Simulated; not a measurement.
Input:

Input:
```yaml
crystal:
  lattice:
    - [5.4203335512, 0.0, 0.0]
    - [-2.7101667756, 4.6941465524, 0.0]
    - [0.0, 0.0, 4.403437441]
  atoms:
    - { symbol: La, position: [0.0, 0.0, 0.0] }
    - { symbol: Pt, position: [0.3333333333, 0.6666666667, 0.0] }
    - { symbol: Pt, position: [0.6666666667, 0.3333333333, 0.0] }
    - { symbol: Pt, position: [0.5, 0.0, 0.5] }
    - { symbol: Pt, position: [0.5, 0.5, 0.5] }
    - { symbol: Pt, position: [0.0, 0.5, 0.5] }
kpoints:
  mp_grid: { grid: [9, 9, 9] }
  band_path:
    path:
      - [[0.0, 0.0, 0.0], [0.5, 0.0, 0.0], [0.3333333333, 0.3333333333, 0.0], [0.0, 0.0, 0.0], [0.0, 0.0, 0.5], [0.5, 0.0, 0.5], [0.3333333333, 0.3333333333, 0.5], [0.0, 0.0, 0.5]]  # Γ-M-K-Γ-A-L-H-A
      - [[0.5, 0.0, 0.5], [0.5, 0.0, 0.0]]  # L-M
      - [[0.3333333333, 0.3333333333, 0.5], [0.3333333333, 0.3333333333, 0.0]]  # H-K
    npoints: 12
hamiltonian:
  xc: r2scan
  pseudopotentials: { kind: paw }
scf:
  n_extra_bands: 12
  convergence: { dr2_threshold: 0.0000000001 }
  occupations: { method: gaussian, width: 0.1 }
checkpoint: { write: metal.run }
output:
  forces: true
  stress: true
  eigenvalues: true
  cutoff_correction: 700 eV
  dos:
    e_range: [-15.0, 12.0]
    de: 0.05
    nscf_kmesh: { grid: [13, 13, 14] }
    projected: { site_lists: { cell: [La, Pt] } }
```

Output (shortened):

```
La: projections on atomic orbitals take those of the free atom [Kr 4d10] 4f0 5s2 5p6 5d1 6s2, of charge +0.00 (hamiltonian.pseudopotentials.projection_atoms) …
Pseudopotential: La, paw, valence charge 11
Pseudopotential: Pt, paw, valence charge 18
Functional definition: r2SCAN
Crystal: 6 atoms, lattice volume = 112.040 Å³
Basis set: ecut = 500 eV, 2837 PW (Γ), exchange–correlation on 160×160×144 points (64 copies of the dense FFT grid, shifted against one another)
Bands: 63, of which v1, the nominal top of the filled ones, is band 51 counted from 1 (50 counted from 0)
Symmetry: 24 space group operations
Space group: P6/mmm (ITA 191), of the structure as read, at distance tolerance 4.8e-5 Å
k-points: 60 of 729
SCF iter   1: F=—  HF=-68953.633017 eV  |F-HF|=—  |Δ(HF+E_count)|=         —  Δρ=1.81e-2  dr2=6.57e-1  dr2_τ=1.06e-1  ethr=1.77e-3  ⟨swp⟩=5.0  Hψ=12525  notcnv=0  defer=12
preconditioner: auto → Kerker (q_TF=auto, 2.682 Å⁻¹)
SCF iter   2: F=—  HF=-68953.621282 eV  |F-HF|=—  |Δ(HF+E_count)|=   1.17e-2  Δρ=6.94e-3  dr2=1.29e-1  dr2_τ=1.02e-2  ethr=6.51e-4  ⟨swp⟩=2.3  Hψ=5234  notcnv=0  defer=369
SCF iter   3: F=—  HF=-68953.609732 eV  |F-HF|=—  |Δ(HF+E_count)|=   1.16e-2  Δρ=2.53e-3  dr2=1.50e-2  dr2_τ=4.15e-4  ethr=1.28e-4  ⟨swp⟩=3.0  Hψ=5039  notcnv=0  defer=369
SCF iter   4: F=—  HF=-68953.608757 eV  |F-HF|=—  |Δ(HF+E_count)|=   9.75e-4  Δρ=9.72e-4  dr2=1.99e-3  dr2_τ=2.08e-4  ethr=1.49e-5  ⟨swp⟩=2.8  Hψ=5558  notcnv=0  defer=367
SCF iter   5: F=—  HF=-68953.608581 eV  |F-HF|=—  |Δ(HF+E_count)|=   1.76e-4  Δρ=4.47e-4  dr2=4.19e-4  dr2_τ=5.13e-5  ethr=1.97e-6  ⟨swp⟩=2.0  Hψ=5127  notcnv=0  defer=367
SCF iter   6: F=—  HF=-68953.608549 eV  |F-HF|=—  |Δ(HF+E_count)|=   3.18e-5  Δρ=1.46e-4  dr2=2.75e-5  dr2_τ=3.70e-6  ethr=4.15e-7  ⟨swp⟩=2.0  Hψ=5373  notcnv=0  defer=367
SCF iter   7: F=—  HF=-68953.608556 eV  |F-HF|=—  |Δ(HF+E_count)|=   6.83e-6  Δρ=5.28e-5  dr2=6.00e-6  dr2_τ=3.03e-7  ethr=2.72e-8  ⟨swp⟩=2.0  Hψ=6037  notcnv=0  defer=367
SCF iter   8: F=—  HF=-68953.608558 eV  |F-HF|=—  |Δ(HF+E_count)|=   2.31e-6  Δρ=2.02e-5  dr2=1.50e-6  dr2_τ=6.90e-8  ethr=5.94e-9  ⟨swp⟩=2.0  Hψ=5534  notcnv=0  defer=367
SCF iter  12: F=-68953.608558 eV  HF=-68953.608558 eV  |F-HF|=2.91e-11  |Δ(HF+E_count)|=  7.28e-11  Δρ=7.57e-8  dr2=6.77e-12  dr2_τ=3.33e-13  ethr=1.00e-12  ⟨swp⟩=9.0  Hψ=15827  notcnv=0
SCF 1 converged in 12 iterations: F = -68953.608558 eV  dr2 = 6.77e-12
NSCF: frozen V_eff on 111 k-points
NSCF: frozen V_eff on 168 k-points
SCF converged after 12 iterations
Free energy (F): -68953.608558 eV
Harris-Foulkes:  -68953.608558 eV  (|F-HF|=2.91e-11)
Internal energy: -68953.586283 eV  (E = F + TS)
E sigma→0 (E₀):  -68953.597420 eV
Entropy (-TS):   -0.022275 eV (-3.712 meV/atom)
Estimated correction to a cutoff of 700 eV: -0.010554 eV
Fermi energy:    19.050121 eV
--- Per-component energies (eV) ---
  E_band       = -1056.745228
  E_kinetic    = 3385.670104
  E_local      = -10527.012358  (includes V_loc(G=0)·N_el)
  E_nonlocal   = 1102.464951
  E_hartree    = 4137.144806
  E_xc         = -1386.136350
  E_vxc        = -1854.041841  (∫ρ·V_xc dr)
  E_paw        = -52838.525687  (= ΣΔE_a)
  E_vpaw       = -1555.289699  (= ΣTr[D̂ρ^β])
  E_aug_tail   = 0.000738  (compensation charges beyond the density's cutoff)
  E_vtau       = 117.173365  (kinetic-family band-sum trace: ∫τ·v_τ [+ j·A + Jᵃ·Aᵃ] dr)
  E_ewald      = -12826.103527
  E_core_change = -1.088960  (= ΣΔE_core)
  E_smearing   = -0.022275  (= −TS)
  E_closure    = 0.000000  (closes the sum)
  Σ components = -68953.608558   (vs F -68953.608558, Δ=0.00e0)
  [band-id]    e_kinetic+e_local+e_nonlocal+2·e_hartree+e_vxc+e_vpaw+e_augmentation_tail+e_vtau = -1056.745128   (vs E_band -1056.745228, Δ=1.00e-4)
--- Forces (eV/Å), atoms counted from 1 ---
  atom   1  La     0.00000000     0.00000000     0.00000000
  atom   2  Pt     0.00000000     0.00000000     0.00000000
  atom   3  Pt     0.00000000     0.00000000     0.00000000
  atom   4  Pt     0.00000000     0.00000000     0.00000000
  atom   5  Pt     0.00000000     0.00000000     0.00000000
  atom   6  Pt     0.00000000     0.00000000     0.00000000
  max |Σ_I F_I| component: 1.16e-17 eV/Å
--- Stress (GPa, compression-positive) ---
        0.003800       0.000000       0.000000
        0.000000       0.003800       0.000000
        0.000000       0.000000       0.003667
  P = ⅓ Tr σ = 0.0038 GPa (0.038 kbar)
--- Band table (eV; the first three rows and the last of 60) ---
  k-point 0: bands = ["-81.4734", "-81.4451", "-81.4451", "-81.1578", "-81.1565", "-35.4760", "-35.3318", "-35.1667", "-35.1667", "-35.0639", "-35.0639", "-34.9830", "-34.8986", "-34.8986", "-34.8074", "-34.7672", "-34.7280", "-34.7280", "-34.6640", …
  k-point 1: bands = ["-81.4732", "-81.4451", "-81.4451", "-81.1580", "-81.1565", "-35.4875", "-35.3161", "-35.1650", "-35.1650", "-35.0724", "-35.0724", "-34.9709", "-34.8984", "-34.8984", "-34.8074", "-34.7839", "-34.7193", "-34.7193", "-34.6660", …
  k-point 2: bands = ["-81.4727", "-81.4451", "-81.4451", "-81.1585", "-81.1565", "-35.5145", "-35.2711", "-35.1606", "-35.1606", "-35.0922", "-35.0922", "-34.9423", "-34.8980", "-34.8980", "-34.8314", "-34.8074", "-34.6987", "-34.6987", "-34.6712", …
  k-point 59: bands = ["-81.4585", "-81.4585", "-81.4451", "-81.1580", "-81.1580", "-35.3538", "-35.3538", "-35.1255", "-35.1220", "-35.1220", "-35.0772", "-34.9736", "-34.9259", "-34.9259", "-34.8713", "-34.8713", "-34.6767", "-34.6739", "-34.6739", …
```

Cost: around 3 core-minutes (rough) on shared cores.

The workflow started from a Materials Project entry (that database holds measured and hypothetical structures alike); the Crystallography Open Database files this formula in space group No. 191, but the cells were not matched. Whether it is the stable phase at ambient conditions was not checked. Symmetry was held in the r²SCAN relaxation; its stability against distortions is not shown here. No spin polarisation was allowed. Spin–orbit coupling is left out wherever it is not named.

Potentials: the later of the program's two PAW sets.

The program is a plane-wave DFT code.
